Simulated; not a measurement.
## Rb₂LiNb₂Te₂O₁₂, one structure, two calculations

Cell: a computed structure from the Materials Project (it need not be an observed phase), taken as it stands.

```
Rb Li Nb Te O
1.0
     7.45394    0.00000    0.00000
     3.71354    6.49660    0.00000
     3.63109    2.22959    6.18843
Rb Li Nb Te O
2 1 2 2 12
Cartesian
  7.1770 6.6341 2.5947
  7.3939 2.2695 4.7794
  7.0559 2.3542 1.6969
  3.8861 4.2429 2.9251
  9.1965 5.4993 5.8655
  5.4871 5.4824 6.1480
  3.6156 2.2229 6.1275
  13.3485 7.3421 5.6626
  5.2919 3.4432 1.9459
  8.8306 7.4045 5.7026
  9.7959 3.4883 1.8346
  11.2765 5.9541 1.8848
  7.3163 4.9134 5.7289
  1.4105 1.3965 0.5041
  9.7197 5.1570 4.1432
  6.0145 1.3408 0.3757
  5.0983 5.1580 4.2656
  3.6262 2.6923 4.1779
  7.4798 3.7833 0.3837
```

Atom numbers follow the list; atoms alike are taken as one site, whose name carries the number of the first.

First run. Method: Kohn–Sham DFT, PBE, plane waves and PAW, scalar-relativistic, 420 eV cutoff, Γ-centred 5×5×5 k-points, Fermi–Dirac smearing 0.05 eV.

```json
{"site": "Rb2", "atom": "2", "V_zz (10²¹ V/m²)": "8.82", "η": "0.09"}
{"site": "Nb4", "atom": "4", "V_zz (10²¹ V/m²)": "-3.42", "η": "0.65"}
{"site": "Nb5", "atom": "5", "V_zz (10²¹ V/m²)": "-3.78", "η": "0.92"}
{"site": "Te6", "atom": "6", "V_zz (10²¹ V/m²)": "-4.64", "η": "0.61"}
{"site": "Te7", "atom": "7", "V_zz (10²¹ V/m²)": "9.97", "η": "0.55"}
{"site": "O8", "atom": "8", "V_zz (10²¹ V/m²)": "14.52", "η": "0.44"}
{"site": "O9", "atom": "9", "V_zz (10²¹ V/m²)": "1.63", "η": "0.60"}
{"site": "O10", "atom": "10", "V_zz (10²¹ V/m²)": "8.72", "η": "0.18"}
{"site": "O12", "atom": "12", "V_zz (10²¹ V/m²)": "10.46", "η": "0.21"}
{"site": "O14", "atom": "14", "V_zz (10²¹ V/m²)": "13.33", "η": "0.33"}
{"site": "O16", "atom": "16", "V_zz (10²¹ V/m²)": "9.94", "η": "0.17"}
{"site": "O17", "atom": "17", "V_zz (10²¹ V/m²)": "11.47", "η": "0.12"}
{"site": "O18", "atom": "18", "V_zz (10²¹ V/m²)": "10.35", "η": "0.16"}
{"site": "O19", "atom": "19", "V_zz (10²¹ V/m²)": "11.28", "η": "0.07"}
```

Second run. The same atoms and settings, except that the functional is r2SCAN, the cutoff is 500 eV and the mesh is 6×6×6.

Q: What does the second run give?

A: 

| site | atom | V_zz | η | change of V_zz |
| --- | --- | --- | --- | --- |
| Rb2 | 2 | 8.78 | 0.08 | -0.04 |
| Nb4 | 4 | -3.55 | 0.53 | -0.13 |
| Nb5 | 5 | -3.71 | 0.97 | +0.07 |
| Te6 | 6 | -4.78 | 0.66 | -0.14 |
| Te7 | 7 | 10.47 | 0.54 | +0.50 |
| O8 | 8 | 14.97 | 0.42 | +0.45 |
| O9 | 9 | 1.63 | 0.69 | 0.00 |
| O10 | 10 | 9.09 | 0.18 | +0.37 |
| O12 | 12 | 10.88 | 0.21 | +0.42 |
| O14 | 14 | 13.77 | 0.33 | +0.44 |
| O16 | 16 | 10.32 | 0.17 | +0.38 |
| O17 | 17 | 11.83 | 0.12 | +0.36 |
| O18 | 18 | 10.78 | 0.16 | +0.43 |
| O19 | 19 | 11.58 | 0.08 | +0.30 |

The largest change of V_zz is on Te7, from 9.97 to 10.47. In per cent, |V_zz| changes by 0 on Rb, -2 to +4 on Nb, +3 to +5 on Te, +3 to +4 on O (all sites that start above 2). The table leaves out 5 of the 19 sites, with |V_zz| up to 12.19; their tensors move by 0.34 at most along any direction. The statements above cover all sites.

Without spin–orbit coupling the gradients at and beside Te can be off by some per cent, at some sites by more. Semilocal functionals can leave a metal where correlation in the d or f shell opens a gap in the real compound, and that would change the values at and beside Nb. With these PAW files V_zz is typically within 2 to 3 % of all-electron values, but misses above 10 % occur on Li.
For the first run: The largest force is 0.6 eV/Å, so the atoms aren't at the calculated equilibrium and relaxing them would move these values.
For the second run: At this cell the r2SCAN pressure is -6 GPa, so with r2SCAN the cell would shrink if it were relaxed. The entry's cell may itself be off. The largest force is 0.8 eV/Å, so the atoms aren't at the calculated equilibrium and relaxing them would move these values.

Run times: of two timed runs behind this (inputs of 19 atoms), the shorter needed 2.7 min of wall time and the longer 8.6 min, on 2 threads of Arm Neoverse V2. Launch command: `dft run input.yaml --threads 2 --pin off --max-ram 5120MiB --backend cpu --events-out ev --progress --plain --runs-dir out`. The hosts were shared, so the times are rough. The program was a development build.
